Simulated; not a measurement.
H$_{4}$IN in space group Imm2 (No. 44; H on 4c, H on 4d, I on 2b, N on 2a) under volume change, LDA (plane waves, PAW), shape and atoms relaxed at each volume.

```tsv
V (Å³/atom)	E − E(relaxed) (meV/atom)	P (GPa)	gap on the k-mesh (eV)
13.167	5.4	1.48	3.78
13.601	2.3	0.92	3.81
14.035	0.5	0.41	3.78
14.470	0.0	0.00	3.74
14.904	0.5	-0.34	3.71
15.338	1.7	-0.59	3.68
15.772	3.6	-0.77	3.66
```

Task: What does a third-order Birch–Murnaghan fit give for V₀, B₀ and B′?

Result: V₀ = 14.47 Å³/atom, B₀ = 11.9 GPa, B′ = 6.1.

The first step of the workflow began from a Materials Project structure, measured or hypothetical; the Crystallography Open Database copy checked does not list it. Its standing as an ambient phase is unchecked. The LDA relaxation kept the symmetry of its start. At this level the phase is dynamically unstable (imaginary phonons). This is ammonium iodide, an ionic salt of NH₄⁺ and I⁻, computed without a dispersion correction. Spin–orbit coupling is left out wherever it is not named.

Potentials: the later of the program's two PAW sets.
